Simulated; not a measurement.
Values for one crystal, relaxed and computed with PBEsol (plane waves, PAW); other levels are named.

| Quantity | Result |
|---|---|
| Volume per atom | 15.73 Å³ |
| Electronic character | metallic (no gap) |
| Gap with spin–orbit coupling | none (metallic) |
| Zone-centre stability | no imaginary mode at Γ |
| Pressure derivative B′ | 4.1 |
| Bulk modulus (Birch–Murnaghan fit) | 187 GPa |
| Formation energy from the elements (no fitted shifts) | -1.37 eV/atom |

Q: Which compound is it?
(A) Zr2N, anti-rutile
(B) TaN, rock salt
(C) CdTe, CsCl type
(D) Fe4N, Pm-3m (Fe on 3c, Fe on 1a, N on 1b)

A: A, Zr2N, anti-rutile

Space group P4_2/mnm (anti-rutile). The workflow started from a Materials Project entry (that database holds measured and hypothetical structures alike); the Crystallography Open Database copy checked does not list it. Its standing as an ambient phase is unchecked. The PBEsol relaxation kept the symmetry of its start. The run is not spin-polarised. The references are the lowest solids computed at this level, not always the standard phases (solids in place of the gases). Scalar-relativistic: spin–orbit coupling is off unless named, which matters more the heavier the elements.

Potentials: the later of the program's two PAW sets.
